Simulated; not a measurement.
PbF2 (fluorite, space group No. 225) at seven volumes, HSE06 in a plane-wave PAW code, scaled uniformly. One row is withheld.

```json
[
 {"V (Å³/atom)": "15.993", "P (GPa)": "8.44"},
 {"V (Å³/atom)": "16.520", "P (GPa)": "5.13"},
 {"V (Å³/atom)": "17.047", "P (GPa)": "2.35"},
 {"V (Å³/atom)": "17.574", "P (GPa)": "0.01"},
 {"V (Å³/atom)": "18.102", "P (GPa)": "?"},
 {"V (Å³/atom)": "18.629", "P (GPa)": "-3.62"},
 {"V (Å³/atom)": "19.156", "P (GPa)": "-5.01"}
]
```

Problem. Fit the shown pressures and predict the withheld one.

Solution. P = (3/2)B₀(x^(7/2) − x^(5/2))[1 + (3/4)(B′ − 4)(x − 1)] with x = (V₀/V)^(2/3). Least squares on the six rows gives V₀ = 17.577 Å³/atom, B₀ = 71.4 GPa, B′ = 4.75. At V = 18.102, x = 0.9806 and P = -1.96 GPa. The run itself gave -1.96 GPa.

Space group Fm-3m (fluorite). Symmetry was held in the HSE06 relaxation. Scalar-relativistic: spin–orbit coupling is off unless named, which matters more the heavier the elements.

Potentials: the later of the program's two PAW sets.
